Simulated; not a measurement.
La$_{2}$SeO$_{2}$:
```cif
data_La2O2Se
_chemical_formula_sum 'La2 O2 Se1'
_space_group_name_H-M_alt 'P-3m1'
_space_group_IT_number 164
_space_group_name_Hall '-P 3 2"'
_cell_length_a 4.10078
_cell_length_b 4.10078
_cell_length_c 7.18617
_cell_angle_alpha 90.000
_cell_angle_beta 90.000
_cell_angle_gamma 120.000
loop_
_atom_site_label
_atom_site_type_symbol
_atom_site_symmetry_multiplicity
_atom_site_Wyckoff_symbol
_atom_site_fract_x
_atom_site_fract_y
_atom_site_fract_z
_atom_site_occupancy
La1 La 2 d 0.33333 0.66667 0.28846 1
O1 O 2 d 0.66667 0.33333 0.37607 1
Se1 Se 1 a 0.00000 0.00000 0.00000 1
```

Relaxed at zero pressure with the unnamed program at the PBE level (PAW).

**Question.** The volume is raised by 3 % and shape and atoms relax at that volume. What pressure results, and how do the axes share the change?

**Answer.** -2.5 GPa; a 1.0 %, b 1.0 %, c 0.9 %; the energy rises by 5 meV/atom.

**Question.** The gap sampled on the k-mesh is 2.41 eV before. And after?

**Answer.** 2.34 eV.

**Question.** Give the new structure.

**Answer.** 
Space group P-3m1 (No. 164); a = b = 4.143 Å, c = 7.251 Å, α = β = 90.00°, γ = 120.00°

| atom | site | symmetry | x | y | z |
|---|---|---|---|---|---|
| La | 2d | 3m. | 0.3333 | 0.6667 | 0.2900 |
| O | 2d | 3m. | 0.6667 | 0.3333 | 0.3775 |
| Se | 1a | -3m. | 0.0000 | 0.0000 | 0.0000 |

The phase is kept; no other phase was compared at this pressure.

The workflow started from an entry of the Crystallography Open Database (COD). Whether it is the stable phase at ambient conditions was not checked. Symmetry was held in the PBE relaxation; whether a distortion lowers the energy is not shown. Scalar-relativistic: spin–orbit coupling is off unless named, which matters more the heavier the elements.

Potentials: the later of the program's two PAW sets.
